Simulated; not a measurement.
# La: field gradients at two levels of theory

Cell: an entry of the Crystallography Open Database (COD), whose atoms a relaxation with PBE at fixed cell left in place.

```
La
1.0
     3.75000    0.00000    0.00000
    -1.87500    3.24760    0.00000
     0.00000    0.00000    6.07000
La
2
Direct
  0.33333 0.66667 0.25000
  0.66667 0.33333 0.75000
```

Sites (sets of like atoms) are named by element and the number of their first atom in this list.

First run. The numbers come from a DFT calculation (PBE, plane waves and PAW, scalar-relativistic, 420 eV cutoff, Γ-centred 10×10×6 k-points, Fermi–Dirac smearing 0.05 eV).

```
site  atom  V_zz (10²¹ V/m²)     η
  La     1              0.51  0.00
```

Second run. The same atoms and settings, except that the functional is r2SCAN and the cutoff is 500 eV.

(1) Given the first result, estimate the second.

Answers

(1) 

```json
{"site": "La", "atom": "1", "V_zz": "0.98", "η": "0.00", "change of V_zz": "+0.47"}
```

The largest change of V_zz is on La, from 0.51 to 0.98.

With no gap above 0.1 eV, as in a metal, the gradients can converge slowly in k. Without spin–orbit coupling (the program notes it for La) the gradients can shift by some per cent, and by up to a factor of two, as the program warns.

Of two timed runs behind this (inputs of 2 atoms), the shorter took 13 s of wall time and the longer 26 s, on one thread of Arm Neoverse N1. Launch command: `dft run input.yaml --threads 1 --pin off --max-ram 3072MiB --backend cpu --events-out ev --progress --plain --runs-dir out`. The hosts were shared, so the times are rough. The program was a development build.
